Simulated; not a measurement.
# Property card for two-dimensional Mo2Cl2N

Mo$_{2}$Cl$_{2}$N:
```yaml
crystal:
  lattice:
    - [3.12221, 0.00000, 0.00000]
    - [-1.56111, 2.70392, 0.00000]
    - [0.00000, 0.00000, 38.00000]
  atoms:
    - { symbol: Cl, position: [0.00000, 0.00000, 0.42170] }
    - { symbol: Mo, position: [0.66667, 0.33333, 0.47043] }
    - { symbol: N, position: [0.00000, 0.00000, 0.50000] }
    - { symbol: Mo, position: [0.33333, 0.66667, 0.52957] }
    - { symbol: Cl, position: [0.00000, 0.00000, 0.57830] }
```
The layer is periodic in x and y and isolated along z.

Method: DFT-r²SCAN+D4 with PAW potentials. Lattice and atoms are relaxed at this level; other levels are named.

Structure:

```json
{
 "In-plane lattice": "a = 3.122 Å",
 "distance_between_the_outermost_nuclei": "5.95 Å"
}
```

Electronic structure:

```json
{
  "electronic_character": "metallic",
  "work_function": "4.72 eV",
  "Gap with spin–orbit coupling": "none"
}
```

Charges:

```json
{
 "bader_charges": "Cl -0.57, Mo +1.31, N -1.47 e"
}
```

Space group P-3m1 (M2XT2 MXene (hcp sites)-type). The layer was typed in or built on a layer type; whether it exists free-standing was not checked. The r²SCAN+D4 relaxation kept the symmetry of its start; its stability against distortions is not shown here. The workflow began spin-polarised and lost its moments. Spin–orbit coupling is left out wherever it is not named.

Potentials: the later of the program's two PAW sets.
